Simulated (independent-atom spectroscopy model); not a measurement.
**X-ray reflectivity of In₂O₃ / Si**

Model calculation of the specular X-ray reflectivity by Parratt recursion with Névot-Croce roughness and Henke factors; no beam divergence or background; θ is the grazing angle of incidence, not 2θ. Photon energy 6930.3 eV; layers from the top.

```
layer  density (g/cm³)  thickness (nm)  roughness of its top (nm)
In₂O₃             7.06            5.73                       0.86
   Si             2.33       substrate                        0.3
```

```
θ (°)  log₁₀ R
  0.1    -0.03
 0.15    -0.04
  0.2    -0.06
 0.25    -0.10
  0.3    -0.28
 0.35    -0.42
  0.4    -0.56
 0.45    -0.71
  0.5    -0.87
 0.55    -1.05
  0.6    -1.24
 0.65    -1.45
  0.7    -1.69
 0.75    -1.95
  0.8    -2.25
 0.85    -2.62
  0.9    -3.10
 0.95    -3.86
    1    -5.25
 1.05    -3.94
  1.1    -3.53
 1.15    -3.34
  1.2    -3.25
 1.25    -3.22
  1.3    -3.23
 1.35    -3.28
  1.4    -3.36
 1.45    -3.46
  1.5    -3.59
 1.55    -3.74
  1.6    -3.92
 1.65    -4.12
  1.7    -4.33
 1.75    -4.53
  1.8    -4.67
 1.85    -4.72
  1.9    -4.71
 1.95    -4.66
    2    -4.63
 2.05    -4.61
  2.1    -4.60
 2.15    -4.62
  2.2    -4.66
 2.25    -4.71
  2.3    -4.77
 2.35    -4.84
  2.4    -4.92
 2.45    -5.00
  2.5    -5.07
 2.55    -5.15
  2.6    -5.21
 2.65    -5.27
  2.7    -5.32
 2.75    -5.36
  2.8    -5.40
 2.85    -5.43
  2.9    -5.47
 2.95    -5.51
    3    -5.55
 3.05    -5.59
```

The reflectivity stays below one half from 0.35° on. Away from its ends the grid shows 2 minima deeper than 0.02 in log₁₀ R, and log₁₀ R is -5.6 at 3.05°.
